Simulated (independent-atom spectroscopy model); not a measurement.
## X-ray reflectivity of TiN / VO₂ / MgO

Simulated: specular X-ray reflectivity by Parratt recursion with Névot-Croce roughness and Henke factors; no beam divergence or background; θ is the grazing angle of incidence, not 2θ. Photon energy 8047.8 eV; layers from the top.

```tsv
layer	density (g/cm³)	thickness (nm)	roughness of its top (nm)
TiN	4.87	7.77	0.46
VO₂	4	11.8	0.48
MgO	3.58	substrate	0.59
```

```
θ (°)  log₁₀ R
  0.1    -0.02
 0.15    -0.03
  0.2    -0.05
 0.25    -0.09
  0.3    -0.39
 0.35    -0.82
  0.4    -1.17
 0.45    -1.43
  0.5    -1.76
 0.55    -2.15
  0.6    -2.42
 0.65    -2.57
  0.7    -2.73
 0.75    -2.83
  0.8    -2.84
 0.85    -2.86
  0.9    -2.97
 0.95    -3.15
    1    -3.31
 1.05    -3.45
  1.1    -3.62
 1.15    -3.85
  1.2    -3.98
 1.25    -3.96
  1.3    -3.95
 1.35    -4.00
  1.4    -4.06
 1.45    -4.11
  1.5    -4.17
 1.55    -4.31
  1.6    -4.51
 1.65    -4.69
  1.7    -4.80
 1.75    -4.87
  1.8    -4.95
 1.85    -4.97
  1.9    -4.95
 1.95    -4.95
    2    -5.01
 2.05    -5.13
```

The reflectivity stays below one half from 0.3° on. Away from its ends the grid shows 2 minima deeper than 0.02 in log₁₀ R, and log₁₀ R is -5.1 at 2.05°.
